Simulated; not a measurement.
GaCo:
```
CELL_PARAMETERS angstrom
      2.89897     0.00000     0.00000
      0.00000     2.89897     0.00000
      0.00000     0.00000     5.71450
ATOMIC_POSITIONS crystal
  Co 0.00000 0.00000 0.00000
  Ga 0.50000 0.50000 0.25000
  Co 0.00000 0.00000 0.50000
  Ga 0.50000 0.50000 0.75000
```
Starting moments (μB, in the order of the atoms Co Ga Co Ga): 0.4 0.0 -0.4 0.0.

Relaxed with PBE.

Problem. Map the electron localisation function on the plane through (0.000, 0.000, 0.000) spanned by u = [0, 0, 1] and v = [1, 1, 0] in lattice vectors, from PBE (plane waves, PAW).

Solution. x is the fraction of u, y of v (the angle between them is 90°; rows are the nearest grid lines); atoms in the plane: Co at (0.00, 0.00), Ga at (0.25, 0.50), Co at (0.50, 0.00), Ga at (0.75, 0.50).
```
|998411233112699996211332114899|
|997311233212589985212332113799|
|875211233212367763212332112578|
|433222333322234432223333222334|
|222223333332222222233333322222|
|122233323333221122333323332221|
|223332222223332233322222233322|
|333222211222333333222112222333|
|333221000122233332221000122333|
|332220000012233332210000022233|
|332210080012233332210080012233|
|332220000012233332210000022233|
|333221000122233332221000122333|
|333222211222333333222112222333|
|223332222223332233322222233322|
|122233323333221122333323332221|
|222223333332222222233333322222|
|433222333322234432223333222334|
|875211233212367763212332112578|
|997311233212589985212332113799|
|998411233112699996211332114899|
```
Scale: ten equal steps from -0.030 (start of '0') to 0.987 (end of '9'), in the order '0123456789' (ELF lies between 0 and 1 by definition, so values below 0 are numerical artefacts); x runs from 0.000 to 1.00, y from 0.000 (bottom) to 1.00 (top).

The density is the valence pseudo-density with augmentation charge, so density and ELF within about 1 Å of a nucleus are not all-electron values.

Space group P4/mmm (nearly CsCl type). The cell lies within 0.08 Å of space group Pm-3m (CsCl type), so the lower symmetry may be a remainder of the relaxation or due to the spin order. The cell was relaxed with PBE under the symmetry of its start, as lowered by the spin order. The final state is antiferromagnetic, chosen from 3 collinear starts compared on coarse meshes (ties went to the first, and starts can fall back to one state), not a proven ground state.

Potentials: the later of the program's two PAW sets.
